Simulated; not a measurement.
hypothetical CuI (space group P6_422)

```
CuI
1.0
    4.16156     0.00000     0.00000
   -2.08078     3.60402     0.00000
    0.00000     0.00000     9.51467
Cu I
3 3
Direct
  0.49977   0.49977   0.00000
  0.50023   0.00000   0.33333
  0.00000   0.50023   0.66667
  0.49995   0.49995   0.50000
  0.50005   0.00000   0.83333
  0.00000   0.50005   0.16667
```

The slice is a (0001) plane (indices of the conventional cell) through the point (0.500, 0.000, 0.833) (fractional), spanned by u = [110] and v = [1 -1 0] in vectors of this cell: u (4.16 Å) and v (7.21 Å, at 90° to u). It covers one period; positions are fractions (u, v).

All values below come from PBEsol (plane waves to 420 eV, PAW, scalar-relativistic). k mesh 9×9×4. These are valence fields of a PAW run, semicore shells included where kept as valence: close to a nucleus they are smooth pseudo fields. CuI is run without spin polarisation. CuI was placed on the given prototype; in this space group it isn't among the measured cells at hand, so it is a hypothetical phase, unless it forms under other conditions; the measured ambient cells at hand have space group No. 156 or 216. CuI was relaxed with its symmetry unable to fall. Spin-orbit coupling is left out, though I is heavy. The relaxation of CuI began in P3_121 and ended in this group.

Predict the map of the valence electron density on the slice.


```
|9975432111234579|
|8754321101123457|
|5544321000123445|
|4433211000012334|
|3322110000001223|
|2211110000000111|
|1111111110000000|
|0001111221110000|
|0001122333221000|
|0011233444332100|
|0012344555443210|
|0112345787543211|
|1123457999754321|
|1123458999854321|
|1123457999754321|
|0112345787543211|
|0012344555443210|
|0001233444332110|
|0000122333221100|
|0000011122111100|
|1000000011111111|
|2111000000011112|
|3322100000011223|
|4433210000112334|
|5544321000123445|
|8754321101123457|
|9975432111234579|
|9985432111234589|
```
Scale: ten equal steps from -1.39 (start of '0') to 1.28 (end of '9'), in the order '0123456789'. Values: log₁₀ of the valence density in e/Å³. The map has 16 points along u (one character each, u = 0 at the left) and 28 along v (v = 0 in the bottom row). The scale is logarithmic, as a density can span decades between atoms and voids.
